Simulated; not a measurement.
GeSe:
```yaml
crystal:
  lattice:
    - [10.63031, 0.00000, 0.00000]
    - [0.00000, 3.83294, 0.00000]
    - [0.00000, 0.00000, 4.20004]
  atoms:
    - { symbol: Ge, position: [0.11947, 0.25000, 0.10539] }
    - { symbol: Ge, position: [0.38053, 0.75000, 0.60539] }
    - { symbol: Ge, position: [0.88053, 0.75000, 0.89461] }
    - { symbol: Ge, position: [0.61947, 0.25000, 0.39461] }
    - { symbol: Se, position: [0.85640, 0.25000, 0.49190] }
    - { symbol: Se, position: [0.64360, 0.75000, 0.99190] }
    - { symbol: Se, position: [0.14360, 0.75000, 0.50810] }
    - { symbol: Se, position: [0.35640, 0.25000, 0.00810] }
```

Relaxed with LDA.

Q: Give charges and volumes of the independent atoms from Bader basins, LDA (plane waves, PAW).

A: 

| atom | Bader charge (e) | Bader volume (Å³) |
|---|---|---|
| Ge1 | +0.61 | 18.1 |
| Se5 | -0.61 | 24.7 |

Space group Pnma. The cell was relaxed with LDA under the symmetry of its start. A crystal of weakly bound layers computed without a dispersion correction: the cell and the soft elastic constants depend strongly on that.

Potentials: the later of the program's two PAW sets.
